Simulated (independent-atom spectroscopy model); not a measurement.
X-ray reflectivity of GaAs / BN / Cu / Pd / Si

Calculated: specular X-ray reflectivity by Parratt recursion with Névot-Croce roughness and Henke factors; no beam divergence or background; θ is the grazing angle of incidence, not 2θ. Photon energy 8047.8 eV; layers from the top.

```
layer  density (g/cm³)  thickness (nm)  roughness of its top (nm)
 GaAs             4.78            26.9                       0.97
   BN                2            2.51                       0.84
   Cu             8.21            18.1                       0.31
   Pd            11.77            32.4                       0.59
   Si             2.33       substrate                        0.2
```

(θ (°), log₁₀ R): (0.060, -0.01), (0.070, -0.01), (0.080, -0.01), (0.090, -0.01), (0.100, -0.01), (0.110, -0.01), (0.120, -0.01), (0.130, -0.01), (0.140, -0.01), (0.150, -0.02), (0.160, -0.02), (0.170, -0.02), (0.180, -0.02), (0.190, -0.02), (0.200, -0.03), (0.210, -0.03), (0.220, -0.03), (0.230, -0.03), (0.240, -0.04), (0.250, -0.04), (0.260, -0.05), (0.270, -0.06), (0.280, -0.08), (0.290, -0.12), (0.300, -0.24), (0.310, -0.99), (0.320, -0.48), (0.330, -0.19), (0.340, -0.17), (0.350, -0.22), (0.360, -0.33), (0.370, -0.43), (0.380, -0.34), (0.390, -0.25), (0.400, -0.25), (0.410, -0.39), (0.420, -1.02), (0.430, -1.03), (0.440, -0.56), (0.450, -0.53), (0.460, -0.65), (0.470, -0.80), (0.480, -0.86), (0.490, -0.83), (0.500, -0.85), (0.510, -1.07), (0.520, -1.56), (0.530, -1.80), (0.540, -1.86), (0.550, -2.44)

The reflectivity stays below one half from 0.41° on. Away from its ends the grid shows 4 minima deeper than 0.02 in log₁₀ R, and log₁₀ R is -2.4 at 0.55°.
